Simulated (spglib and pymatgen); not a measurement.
# CaPdF₆ in R-3

Space group R-3, hexagonal axes (No. 148); a = b = 5.1410 Å, c = 14.6754 Å, α = β = 90.00°, γ = 120.00°

| atom | site | symmetry | x | y | z |
|---|---|---|---|---|---|
| Ca | 3b | -3. | 0.0000 | 0.0000 | 0.5000 |
| Pd | 3a | -3. | 0.0000 | 0.0000 | 0.0000 |
| F | 18f | 1 | 0.3589 | 0.0384 | 0.2567 |

**Question.** Expand the sites to the full conventional cell.

**Answer.** 24 atoms, in fractional coordinates:

```csv
atom,x,y,z
Ca,0.0000,0.0000,0.5000
Ca,0.3333,0.6667,0.1667
Ca,0.6667,0.3333,0.8333
Pd,0.0000,0.0000,0.0000
Pd,0.3333,0.6667,0.6667
Pd,0.6667,0.3333,0.3333
F,0.0128,0.3078,0.9234
F,0.0256,0.3717,0.5900
F,0.0384,0.6795,0.7433
F,0.2949,0.9872,0.9234
F,0.3078,0.2949,0.0766
F,0.3205,0.3589,0.7433
F,0.3462,0.9744,0.5900
F,0.3589,0.0384,0.2567
F,0.3717,0.3462,0.4100
F,0.6283,0.6538,0.5900
F,0.6411,0.9616,0.7433
F,0.6538,0.0256,0.4100
F,0.6795,0.6411,0.2567
F,0.6922,0.7051,0.9234
F,0.7051,0.0128,0.0766
F,0.9616,0.3205,0.2567
F,0.9744,0.6283,0.4100
F,0.9872,0.6922,0.0766
```

The structure is the DFT-relaxed one (GGA, GGA+U or r2SCAN) of Materials Project entry mp-7922. (spglib and pymatgen; tolerance 0.01 Å.)
